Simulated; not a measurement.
Q: Monolayer WGe2N4 (MA2Z4 (prismatic core, outer Z over the empty site)-type, P-6m2 in the vacuum cell, 7 atoms) is relaxed with the unnamed program at the PBE level (PAW). What in-plane lattice and thickness result?

A: a = 3.022 Å; 7.42 Å between the outermost nuclei.

Band gap: 1.25 eV (indirect). Valence-band maximum: on the K–Γ line, 88 % of the way from K. Conduction-band minimum: at K. Ionisation potential (Kohn–Sham): 5.29 eV. Electron affinity (Kohn–Sham): 4.03 eV. Electron effective mass, in the valley at K: 0.30 mₑ. Electron effective mass with spin–orbit coupling, in the valley at K: 0.26 mₑ. Hole effective mass with spin–orbit coupling, in the valley on the K–Γ line, 88 % of the way from K: band 1: 0.56 along x, 9.0 along y (mₑ); band 2: 0.54 along x, 14 along y (mₑ). Gap with spin–orbit coupling: 1.24 eV.

The layer was typed in or built on a layer type; whether it exists free-standing was not checked. The cell was relaxed with PBE under the symmetry of its start; its stability against distortions is not shown here. The run is not spin-polarised. Scalar-relativistic: spin–orbit coupling is off unless named, which matters more the heavier the elements.

Potentials: the later of the program's two PAW sets.
